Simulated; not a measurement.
According to the unnamed program at the r²SCAN+D4 level (PAW), Mg in the dhcp (α-La type) structure (P6_3/mmc) relaxes to a = 3.187 Å, c = 10.235 Å. Mg on 2a has 12 nearest neighbours from 3.15 Å (cuboctahedral); Mg on 2c has 12 nearest neighbours from 3.15 Å (anticuboctahedral).

Electronic character: metallic (no gap).

The workflow started from a Materials Project entry (that database holds measured and hypothetical structures alike). Its sites differ from those of the usual phase in this space group: another stacking or structure type. The cell was relaxed with r²SCAN+D4 under the symmetry of its start; its stability against distortions is not shown here. The pairwise dispersion correction was not fitted to metals. Axis ratios of metals converge slowly with the k-mesh, so a and c are less sure than the volume.

Potentials: the later of the program's two PAW sets.
